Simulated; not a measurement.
**CmAs in the PtS-type structure**

Computed with an electronic-structure code (plane waves, PAW, 420 eV cutoff): PBE+U (U_eff = 4 eV on Cm 5f), scalar-relativistic, collinear spin, 6×6×6 k-mesh, Gaussian smearing of 0.05 eV; PAW files: the program's generated set soft_2.

```yaml
crystal:
  lattice:
    - [4.20949, 0.00000, 0.00000]
    - [0.00000, 4.20949, 0.00000]
    - [0.00000, 0.00000, 7.88616]
  atoms:
    - { symbol: Cm, position: [0.00000, 0.50000, 0.00000] }
    - { symbol: Cm, position: [0.50000, 0.00000, 0.50000] }
    - { symbol: As, position: [0.00000, 0.00000, 0.25000] }
    - { symbol: As, position: [0.00000, 0.00000, 0.75000] }
```

This is a trial structure; measured cells of the compound in the Crystallography Open Database are in space group Fm-3m (rock salt).

Magnetic state: ferromagnetic, site spin moments Cm 6.83; As -0.21 μB.

The run above is the reference. The same cell was run again with other input settings; several of them aren't fit for production, so the rows show the settings' effect and aren't properties of the material.

| keys changed | outcome | ΔE (meV/atom) | P (GPa) | gap on the mesh (eV) | cell moment (μB) | largest force component (eV/Å) | SCF iterations | rough core-seconds | new warnings |
| --- | --- | --- | --- | --- | --- | --- | --- | --- | --- |
| none (reference) | converged | 0.0 | 0.0 | metal | 14.05 | 0.000 | – | – | – |
| scf.convergence.dr2_threshold: 1e-11; scf.eigensolver.kind: "davidson"; scf.occupations.method: "gaussian" → "cold"; scf.occupations.width: 0.05 → 0.15 | converged | 0.0 | 0.0 | metal | 14.01 | 0.000 | 19 | 80 | – |

ΔE is the energy with the smearing extrapolated to zero. It is left out where the change alters the Hamiltonian or the spin treatment. The varied runs start from atomic densities (corrected by the program's trained start where that serves), with the default search for lower states unless a row changes it, while the reference went on from a saved state, so a magnet may end in another state whatever the setting.

Problem. What happens with these changes: accuracy: "medium"; kpoints.mp_grid.grid: [6, 6, 6] → [4, 4, 4]?

Solution. outcome converged, ΔE (meV/atom) -7.8, P (GPa) -0.1, gap on the mesh (eV) metal, cell moment (μB) 13.91, largest force component (eV/Å) 0.000, SCF iterations 11, rough core-seconds 22.

Of the reference: These numbers lack spin–orbit coupling. The run wasn't fully tested for a lower electronic state. Site moments are of spin, integrated over atomic spheres.

Hardware used for the timed run behind this: 2 threads of Arm Neoverse V2. The host was shared with other jobs. The program was a development build.
